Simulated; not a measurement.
IrW:
```
IrW
1.0
    4.48022     0.00000     0.00000
    0.00000     2.78455     0.00000
    0.00000     0.00000     4.85669
Ir W
2 2
Direct
  0.25000   0.50000   0.32331
  0.75000   0.50000   0.67669
  0.25000   0.00000   0.82753
  0.75000   0.00000   0.17247
```

Relaxed with PBE. Special points in fractions of this cell's reciprocal vectors: Γ (0.000, 0.000, 0.000); X (0.500, 0.000, 0.000); S (0.500, 0.500, 0.000); Y (0.000, 0.500, 0.000); Z (0.000, 0.000, 0.500); U (0.500, 0.000, 0.500); R (0.500, 0.500, 0.500); T (0.000, 0.500, 0.500).

Question: List the band energies nearest the Fermi level at these points for PBE (plane waves, PAW).

Answer: In eV from the Fermi level; about four levels below and three above (degenerate sets whole), none deeper than 8.9 eV; points with the same levels are listed once.

| k | below | above |
|---|---|---|
| Γ | -1.27 -1.17 -0.79 -0.09 | 0.40 2.53 3.24 |
| X | -1.95 -1.95 -1.02 -1.02 | 0.30 0.30 1.68 1.68 |
| S | -1.32 -1.32 0.00 0.00 | 1.92 1.92 4.01 4.01 |
| Y | -1.28 -1.16 -0.96 -0.27 | 1.16 2.03 2.42 |
| Z | -1.00 -0.83 -0.72 -0.64 | 0.88 1.74 2.14 |
| U | -1.77 -1.77 -0.98 -0.98 | 1.61 1.61 1.62 1.62 |
| R | -4.42 -4.42 -1.18 -1.18 | 0.32 0.32 0.48 0.48 |
| T | -1.94 -1.20 -0.98 -0.60 | 1.82 2.06 2.28 |

Space group Pmma. The first step of the workflow began from a Materials Project structure, measured or hypothetical; the Crystallography Open Database files this formula in space group No. 51, but the cells were not matched. Whether it is the stable phase at ambient conditions was not checked. The PBE relaxation kept the symmetry of its start; whether a distortion lowers the energy is not shown. No spin polarisation was allowed. Spin–orbit coupling is left out wherever it is not named.

Potentials: the later of the program's two PAW sets.
